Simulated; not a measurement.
Ti2CN in space group R-3m (No. 166; Ti on 6c, C on 3a, N on 3b), PBE (plane waves, PAW), all energies at zero smearing, with the estimated change up to a 700 eV cutoff added, with one set of potentials and settings (totals compare only within such a set). Cell of 4 atoms (2 Ti, 1 C, 1 N): -5639.529 eV.

```tsv
element	reference phase	E (eV/atom)
Ti	P6/mmm, 3 atoms in the cell	-2499.6739
C	P6_3/mmc, 4 atoms in the cell	-250.9479
N	Pa-3, 8 atoms in the cell	-384.0325
```

Formation energy per atom, worked out: (-5639.529 − 2×(-2499.6739) − 1×(-250.9479) − 1×(-384.0325))/4 = -1.300 eV/atom (-125 kJ per mol of atoms), at 0 K, without zero-point energy or fitted corrections.

The workflow started from a Materials Project entry (that database holds measured and hypothetical structures alike); the Crystallography Open Database copy checked does not list it. Whether it is the stable phase at ambient conditions was not checked. The PBE relaxation kept the symmetry of its start; its stability against distortions is not shown here. No spin polarisation was allowed. The references are the lowest solids computed at this level, not always the standard phases (solids in place of the gases).

Potentials: the later of the program's two PAW sets.
